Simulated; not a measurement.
Ga2Ni21B6:
```yaml
crystal:
  lattice:
    - [0.00000, 5.18582, 5.18582]
    - [5.18582, 0.00000, 5.18582]
    - [5.18582, 5.18582, 0.00000]
  atoms:
    - { symbol: Ga, position: [0.75000, 0.75000, 0.75000] }
    - { symbol: Ga, position: [0.25000, 0.25000, 0.25000] }
    - { symbol: Ni, position: [0.00000, 0.00000, 0.00000] }
    - { symbol: Ni, position: [0.61772, 0.61772, 0.14683] }
    - { symbol: Ni, position: [0.38228, 0.38228, 0.85317] }
    - { symbol: Ni, position: [0.38228, 0.85317, 0.38228] }
    - { symbol: Ni, position: [0.61772, 0.14683, 0.61772] }
    - { symbol: Ni, position: [0.61772, 0.61772, 0.61772] }
    - { symbol: Ni, position: [0.38228, 0.38228, 0.38228] }
    - { symbol: Ni, position: [0.85317, 0.38228, 0.38228] }
    - { symbol: Ni, position: [0.14683, 0.61772, 0.61772] }
    - { symbol: Ni, position: [0.00000, 0.00000, 0.33715] }
    - { symbol: Ni, position: [0.00000, 0.00000, 0.66285] }
    - { symbol: Ni, position: [0.33715, 0.66285, 0.00000] }
    - { symbol: Ni, position: [0.66285, 0.33715, 0.00000] }
    - { symbol: Ni, position: [0.33715, 0.00000, 0.00000] }
    - { symbol: Ni, position: [0.66285, 0.00000, 0.00000] }
    - { symbol: Ni, position: [0.00000, 0.33715, 0.66285] }
    - { symbol: Ni, position: [0.00000, 0.66285, 0.33715] }
    - { symbol: Ni, position: [0.00000, 0.33715, 0.00000] }
    - { symbol: Ni, position: [0.00000, 0.66285, 0.00000] }
    - { symbol: Ni, position: [0.66285, 0.00000, 0.33715] }
    - { symbol: Ni, position: [0.33715, 0.00000, 0.66285] }
    - { symbol: B, position: [0.72611, 0.72611, 0.27389] }
    - { symbol: B, position: [0.27389, 0.27389, 0.72611] }
    - { symbol: B, position: [0.27389, 0.72611, 0.72611] }
    - { symbol: B, position: [0.72611, 0.27389, 0.27389] }
    - { symbol: B, position: [0.72611, 0.27389, 0.72611] }
    - { symbol: B, position: [0.27389, 0.72611, 0.27389] }
```
The run is spin-polarised; directions of the spins, atom by atom: 0 0 ↓ 0 0 0 0 0 0 0 0 ↓ ↓ ↓ ↓ ↓ ↓ ↓ ↓ ↓ ↓ ↓ ↓ 0 0 0 0 0 0 (about 0.66 μB on the Ni at the origin and 0.1 μB on each of the other twelve marked).

Relaxed with r²SCAN. Special points in fractions of this cell's reciprocal vectors: Γ (0.000, 0.000, 0.000); X (0.500, 0.000, 0.500); U (0.625, 0.250, 0.625); K (0.375, 0.375, 0.750); L (0.500, 0.500, 0.500); W (0.500, 0.250, 0.750).

**Question.** List the band energies nearest the Fermi level at these points for r²SCAN (plane waves, PAW).

**Answer.** In eV from the Fermi level; about four levels below and three above (degenerate sets whole), none deeper than 8.9 eV; points with the same levels are listed once.

| k | below | above |
|---|---|---|
| Γ ↑ | -0.35 -0.35 -0.35 -0.31 -0.31 -0.31 | 1.34 1.34 1.34 |
| X ↑ | -0.33 -0.32 -0.23 -0.16 -0.16 | 0.15 0.18 0.18 |
| U ↑ | -0.18 -0.16 -0.15 -0.13 | 0.08 0.12 0.24 |
| L ↑ | -0.37 -0.34 -0.26 -0.26 | 0.05 0.05 0.24 |
| W ↑ | -0.25 -0.25 -0.07 -0.01 -0.01 | 0.18 0.19 0.20 |
| Γ ↓ | -0.41 -0.41 -0.37 -0.37 -0.37 | 1.24 1.24 1.24 |
| X ↓ | -0.40 -0.29 -0.19 -0.01 | 0.04 0.08 0.08 |
| U ↓ | -0.34 -0.24 -0.11 -0.10 | 0.15 0.35 0.41 |
| L ↓ | -0.09 -0.09 -0.08 -0.01 -0.01 | 0.48 0.74 0.74 |
| W ↓ | -0.23 -0.23 -0.20 -0.17 | 0.09 0.50 0.50 |

Space group Fm-3m. The first step of the workflow began from a Materials Project structure, measured or hypothetical; the Crystallography Open Database copy checked does not list it. Whether it is the stable phase at ambient conditions was not checked. The r²SCAN relaxation kept the symmetry of its start; its stability against distortions is not shown here. The final state is ferromagnetic. The 2 collinear starts were both ferromagnetic and ended in this same state, one with all spins reversed; no other magnetic order was compared, so it is not a proven ground state. Other orbital occupations within this spin state were not tried. Scalar-relativistic: spin–orbit coupling is off unless named, which matters more the heavier the elements.

Potentials: the later of the program's two PAW sets.
